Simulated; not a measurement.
# TlAs: structures and their energies

5 relaxations of TlAs ended in 4 distinct structures. Calculation: PBEsol (plane waves to 420 eV, PAW, scalar-relativistic).

```csv
#,space group,Pearson,type,E − E(lowest) (eV/atom),V (Å³/atom),coordination,runs ending here
1,Cmcm,oS8,–,0.00,26.36,–,1
2,F-43m,cF8,zinc blende type,0.10,30.31,"As 4 (tetrahedral), Tl 4 (tetrahedral)",1
3,Fm-3m,cF8,rock salt type,0.16,24.21,"As 6 (octahedral), Tl 6 (octahedral)",2
4,Pm-3m,cP2,CsCl type,0.26,23.32,"Tl 8 (cubic), As 8 (cubic)",1
```

Coordination numbers (neighbours up to the widest gap in distance over summed covalent radii, below 1.35; n+m marks a second, longer set; metal–metal contacts left out). All are gapless at this level. Cmcm, oS8 is the lowest among the structures calculated here.

Space group Cmcm (No. 63); a = 4.762 Å, b = 12.180 Å, c = 3.636 Å, α = 90.00°, β = 90.00°, γ = 90.00°

| atom | site | symmetry | x | y | z |
|---|---|---|---|---|---|
| Tl | 4c | m2m | 0.0000 | 0.6562 | 0.2500 |
| As | 4c | m2m | 0.0000 | 0.0707 | 0.7500 |
(The calculation used a cell of 4 atoms; values per cell refer to that cell.)

Each run could gain symmetry but not lose that of its start, so entries can be saddle points. All of these are generated cells (placed on structure types, drawn at random, substituted or restacked) that were not matched to a known phase here. The real structure of this composition may not be among these, and whether this composition forms is not checked here. Energies are at zero temperature and pressure, without zero-point motion. No spin polarisation in the result.
